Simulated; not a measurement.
One stationary structure of Ti. Space group P6₃/mmc (No. 194), AFLOW prototype A_hP4_194_ac (A3', as in La). Method: r2SCAN (plane waves to 500 eV, PAW, scalar-relativistic).

```cif
data_Ti4
_chemical_formula_sum 'Ti4'
_space_group_name_H-M_alt 'P63/mmc'
_space_group_IT_number 194
_space_group_name_Hall '-P 6c 2c'
_cell_length_a 2.93086
_cell_length_b 2.93086
_cell_length_c 9.36116
_cell_angle_alpha 90.000
_cell_angle_beta 90.000
_cell_angle_gamma 120.000
loop_
_atom_site_label
_atom_site_type_symbol
_atom_site_symmetry_multiplicity
_atom_site_Wyckoff_symbol
_atom_site_fract_x
_atom_site_fract_y
_atom_site_fract_z
_atom_site_occupancy
Ti1 Ti 2 a 0.00000 0.00000 0.00000 1
Ti2 Ti 2 c 0.33333 0.66667 0.25000 1
```

For Ti, the volume per atom is 17.41 Å³. The density is 4.57 g/cm³. The band gap is no gap (metallic) and the density of states at the Fermi level comes out as about 1.3 states/eV/atom (0.05 eV Fermi–Dirac broadening, 18×18×5 k-mesh). The shortest distances is Ti–Ti 2.89 Å and the k-mesh is 18×18×5.

No spin polarisation in the result.

The run could not lose the symmetry of its start: the end is stationary, and may be a saddle point rather than a minimum.

All atoms sit on sites fixed by symmetry, so only the cell could relax.

The relaxed structure here is a generated cell of Ti: the first start was made by placing the elements on the sites of a structure type, and the end was not matched to a known phase here, so it may be hypothetical. A known form of Ti has the same space group but another cell.
